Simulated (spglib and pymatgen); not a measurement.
# Mg(AlGe)₂ in P-3m1

Space group P-3m1 (No. 164); a = b = 4.0936 Å, c = 6.7541 Å, α = β = 90.00°, γ = 120.00°

```
atom  site  symmetry       x       y       z
----  ----  --------  ------  ------  ------
Mg      1a      -3m.  0.0000  0.0000  0.0000
Al      2d       3m.  0.6667  0.3333  0.3676
Ge      2d       3m.  0.3333  0.6667  0.2431
```

### Question
How many optical modes are there at Γ, of which symmetry, and which show in IR and Raman spectra?

### Answer
Point group -3m, 5 atoms in the primitive cell, 15 modes. Γ = 2A1g + 2Eg + 3A2u + 3Eu. Acoustic: A2u + Eu. IR active: 2A2u + 2Eu. Raman active: 2A1g + 2Eg. Silent: none. (Labels as in phonopy's character tables, standard setting.)

Structure: Materials Project mp-1232292, relaxed with DFT. Worked out with spglib and pymatgen to 0.01 Å.
